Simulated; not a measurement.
A short materials screen. A window passes light between its electronic edge and the onset of multiphonon absorption; heavy ions push the second out, at a cost in hardness.

sapphire serves as the reference. The long-wave limit is put at 2 times the highest longitudinal optical frequency, where two-phonon absorption ends; thick plates already absorb at somewhat shorter wavelengths.

Computed with a plane-wave PAW program. gap: HSE06, on its own or a semilocal cell; ω_LO: LDA, linear response at the zone centre; ε∞: LDA, linear response, mean over directions (which differ by under 30 %). Cells of the HSE06 gaps: its own cell for sapphire, α-quartz SiO2; the r²SCAN cell for TiO2 (Pbcn, oP12), monoclinic ZrO2.

Runs started from generated or typed cells of the structure named: sapphire (for some of its values); monoclinic ZrO2. No claim is made that these are known or stable phases: TiO2 (Pbcn, oP12). Known as high-pressure phases, here at zero pressure: TiO2 (Pbcn, oP12). Spin–orbit coupling is left out unless named; it moves the gap of monoclinic ZrO2 by under 0.05 eV.

Model: short edge = 1.2398 μm·eV/E_g; long limit = 10⁴/(2 ω_LO); octaves = log₂(long/short); Fresnel loss = ((n − 1)/(n + 1))², n = √ε∞.

```tsv
crystal	E_g (eV)	ω_LO (cm⁻¹)	ε∞	short-wave edge (μm)	long-wave limit (μm)	octaves	loss per surface (%)
sapphire (α-Al2O3), reference	8.16	898	3.23	0.1519	5.568	5.2	8.1
TiO2 (Pbcn, oP12)	4.19	848	7.47	(withheld)	(withheld)	(withheld)	(withheld)
α-quartz SiO2	7.69	1233	2.54	(withheld)	(withheld)	(withheld)	(withheld)
monoclinic ZrO2	5.21	812	5.30	0.2380	6.158	4.7	15.6
```

Problem. Some entries are withheld; supply them.

Solution. 
- α-quartz SiO2: short-wave edge: 1.2398/7.69 = 0.1612 μm; long-wave limit: 10⁴/(2 × 1233) = 4.055 μm; octaves: log₂(4.055/0.1612) = 4.7; loss per surface: 100 × ((√2.54 − 1)/(√2.54 + 1))² = 5.2 %.
- TiO2 (Pbcn, oP12): short-wave edge: 1.2398/4.19 = 0.2959 μm; long-wave limit: 10⁴/(2 × 848) = 5.896 μm; octaves: log₂(5.896/0.2959) = 4.3; loss per surface: 100 × ((√7.47 − 1)/(√7.47 + 1))² = 21.6 %.

By long-wave limit (highest first): monoclinic ZrO2 (6.158 ± 0.18), TiO2 (Pbcn, oP12) (5.896 ± 0.18), sapphire (5.568 ± 0.17), α-quartz SiO2 (4.055 ± 0.12). The ± follows from allowances picked for this note (ω_LO 3 %), carried to first order and added in quadrature; ≈ joins neighbours closer than their two ± added in quadrature. At the edge of that rule, so that a last digit could turn the call: TiO2 (Pbcn, oP12) and monoclinic ZrO2. On this figure 2 of 3 candidates do clearly better than the reference.

Stability in moist air and impurity bands are not computed, and an indirect edge absorbs weakly at first. ε∞ is the long-wavelength electronic value; dispersion raises indices towards the gap. HSE06 gaps come from coarse meshes and special points. Where several phases of a formula are at hand, those over 0.1 eV/atom above the lowest were not drawn (by r²SCAN where it compared them, else by the largest value; a layered or molecular lowest phase counts only with a dispersion term); other phases could lie lower still. Crystals of Pb, Bi, Tl or Hg, those whose gap spin–orbit coupling moves by over 0.3 eV, and those of Te, I or Sb with no such test at hand were not drawn. Rows were sampled with a lean to familiar crystals, related or not, whatever their agreement with measurement; tables with many equal figures were not kept. Limits of the draw: gap over 1.2 eV, no hydrogen; for ε, a gap over 0.5 eV at its level, values under 300, no layered crystals; no unfamiliar magnets, and cubic perovskites only if shown or known to be stable. As a rule kept out of such tables: 4f compounds, open-shell compounds run without a Hubbard term, cells found unstable in the tests at hand, cells close to a higher symmetry, and runs set to a pressure or over 12 % in volume from the crystal's fullest run.
